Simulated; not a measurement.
A starting guess for Br:

```yaml
crystal:
  lattice:
    - [3.09225, 0.00000, 0.00000]
    - [0.00000, 3.09225, 0.00000]
    - [0.00000, 0.00000, 3.09225]
  atoms:
    - { symbol: Br, position: [0.00000, 0.00000, 0.00000] }
```

Problem. What pressure does the unnamed program at the PBE level (PAW) find here?

Solution. 0.2 GPa.

Problem. Cell and atoms are relaxed under the start's symmetry. What changes?

Solution. The volume grows by 0.6 % and the energy changes by 0 meV/atom; space group Pm-3m. Structure at the end of this first relaxation, on a coarse k-mesh:
```yaml
crystal:
  lattice:
    - [3.09808, 0.00000, 0.00000]
    - [0.00000, 3.09808, 0.00000]
    - [0.00000, 0.00000, 3.09808]
  atoms:
    - { symbol: Br, position: [0.00000, 0.00000, 0.00000] }
```

A made-up cell: these elements were put on the sites of a structure type; neither database checked (COD, Materials Project) lists it. It is not the usual solid phase (space group No. 64). The cell was relaxed with PBE under the symmetry of its start; its stability against distortions is not shown here. The substance is a gas or liquid at ambient conditions.

Potentials: the later of the program's two PAW sets.
